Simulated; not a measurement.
Al3SiCN3:
```yaml
crystal:
  lattice:
    - [3.12632, 0.00000, 0.00000]
    - [-1.56316, 2.70747, 0.00000]
    - [0.00000, 0.00000, 9.98640]
  atoms:
    - { symbol: Al, position: [0.66667, 0.33333, 0.99942] }
    - { symbol: N, position: [0.66667, 0.33333, 0.19504] }
    - { symbol: Al, position: [0.00000, 0.00000, 0.24534] }
    - { symbol: N, position: [0.00000, 0.00000, 0.44049] }
    - { symbol: Al, position: [0.66667, 0.33333, 0.49045] }
    - { symbol: N, position: [0.66667, 0.33333, 0.68753] }
    - { symbol: Si, position: [0.00000, 0.00000, 0.76159] }
    - { symbol: C, position: [0.00000, 0.00000, 0.93465] }
```

Relaxed with PBEsol.

### Question
Give the optical modes at the zone centre with their infrared activity from DFPT, plane-wave PAW PBEsol.

### Answer
Transverse frequencies, without the LO–TO term; a row sums one degenerate level.

| ω (cm⁻¹) | degeneracy | IR ((D/Å)²/amu) | activity | symmetry |
|---|---|---|---|---|
| 166 | 2 | 0.22 | IR | E |
| 176 | 2 | 0.04 | IR | E |
| 235 | 2 | 0.33 | IR | E |
| 317 | 1 | 0.24 | IR | A1 |
| 354 | 1 | 0.12 | IR | A1 |
| 423 | 2 | 35.86 | IR | E |
| 516 | 1 | 19.71 | IR | A1 |
| 587 | 1 | 51.83 | IR | A1 |
| 698 | 2 | 3.69 | IR | E |
| 702 | 1 | 0.42 | IR | A1 |
| 704 | 2 | 52.36 | IR | E |
| 742 | 2 | 51.15 | IR | E |
| 775 | 1 | 0.09 | IR | A1 |
| 1039 | 1 | 10.01 | IR | A1 |

### Question
How high does the top mode go among those that the LO–TO term moves?

### Answer
900 cm⁻¹ for q along x, 900 cm⁻¹ for q along y, 1074 cm⁻¹ for q along z.

Space group P3m1. The start of the workflow was typed in or built on a structure type; neither database checked (COD, Materials Project) lists it. Whether it is the stable phase at ambient conditions was not checked. Symmetry was held in the PBEsol relaxation; its stability against distortions is not shown here.

Potentials: the earlier of the program's two PAW sets. The files were generated under PBE; for other functionals the program regenerates the frozen cores, and for LDA and PBEsol the local potential too.
